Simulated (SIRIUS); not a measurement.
Consider a self-consistent single point of ZnS (Cm, 2 atoms in the cell; from Materials Project mp-10695, changed as shown).

```
ZnS
1.0
    0.00000     2.69368     2.69368
    2.69368     0.00000     2.69368
    2.72062     2.72062     0.00000
Zn S
1 1
Direct
  0.00000   0.00000   0.00000
  0.25000   0.25000   0.25000
```

Method: PBE, GBRV PBE ultrasoft pseudopotentials (plane waves; SIRIUS).

SIRIUS settings:

* **parameters.ngridk**: 6 6 6
* **parameters.xc_functionals**: [XC_GGA_X_PBE, XC_GGA_C_PBE]
* **parameters.gk_cutoff**: 6.325 1/bohr
* **parameters.pw_cutoff**: 14.143 1/bohr
* **parameters.smearing**: gaussian
* **parameters.smearing_width**: 0.0001 Ha
* **potentials**: GBRV PBE ultrasoft pseudopotentials
* **parameters.electronic_structure_method**: pseudopotential
* **parameters.num_bands**: 17
* **parameters.num_mag_dims**: 0
* **parameters.num_dft_iter**: 100
* **parameters.energy_tol**: 1e-07 Ha
* **parameters.density_tol**: 1e-06
* **mixer.type**: anderson
* **mixer.beta**: 0.7
* **mixer.use_hartree**: false

Results:

- Number of valence electrons = 26
- Number of bands = 17
- Number of k-points after the program's reduction = 68
- Number of plane waves (most at a k-point) = 1162
- Number of SCF iterations = 19
- FFT grid = 36 × 36 × 36
- Free energy E − TS = -6609.2135 eV
- Gap on the k-point mesh = 2.08 eV
- Pressure = 1.69 GPa
- Largest force (vector length) = 0.067 eV/Å

Forces (eV/Å):
```json
[
 {"atom": "Zn1", "Fx": "-0.027", "Fy": "-0.027", "Fz": "0.055"},
 {"atom": "S2", "Fx": "0.027", "Fy": "0.027", "Fz": "-0.055"}
]
```

Stress (GPa, positive for compression):
```
 1.62  -0.69   0.34
-0.69   1.62   0.34
 0.34   0.34   1.82
```

Gaps are taken between levels on the mesh.

For comparison: a first run was changed to give this one (lattice vector c scaled by 1.01), and from it to this one the free energy goes down by 1.9 meV/atom, the pressure goes from 2.46 to 1.69 GPa, the largest force goes from 0.000 to 0.067 eV/Å and the gap on the mesh goes from 2.143 to 2.083 eV.

The structure comes from a collection of computed structures, made at another level of theory; the collection holds predicted forms beside known ones.

Cost on one core: around 50 core-seconds (rough).
